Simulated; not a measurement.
MoW3S8 (P-6m2) at 2 levels of theory

One geometry, relaxed with PBE; plane waves with PAW potentials, scalar-relativistic. No spin polarisation. Gaps are the least over mesh and band path; pressure is positive in compression.

```xyz
12
Lattice="3.1872 0.0000 0.0000 -1.5936 2.7602 0.0000 0.0000 0.0000 29.5291" Properties=species:S:1:pos:R:3 pbc="T T T"
Mo    0.0000    0.0000   14.7646
W     0.0000    0.0000   22.1360
W     0.0000    0.0000    7.3931
W     0.0000    0.0000    0.0000
S     0.0000    1.8401   23.7074
S     0.0000    1.8401    8.9645
S     1.5936    0.9201   27.9577
S     1.5936    0.9201   13.2026
S     1.5936    0.9201    1.5714
S     1.5936    0.9201   16.3265
S     0.0000    1.8401   20.5646
S     0.0000    1.8401    5.8217
```

```csv
level,cutoff (eV),k mesh,gap (eV),pressure (GPa)
PBE,420,12×12×1,1.27,0.0
```

**Question.** What comes out on the same cell with LDA?

**Answer.**
| level | cutoff (eV) | k mesh | gap (eV) | pressure (GPa) |
| --- | --- | --- | --- | --- |
| LDA | 420 | 12×12×1 | 1.27 | -6.1 |

Spin-orbit coupling matters for the bands of heavy elements and is left out. The cell holds layers, chains or molecules and no dispersion correction was added, so their binding is poorly described.

It was reached by relaxing an invented guess, and it needn't be the stable form of this composition.

Wall time of the runs with 12 atoms in the input, where recorded: PBE cell relaxation, 36 s; LDA single point, 2.8 min; PBE single point, 2.9 min. They ran on 4 threads of Arm Neoverse N1. The times give a sense of scale, and aren't a controlled comparison. The hosts were shared, and the program was a development build.
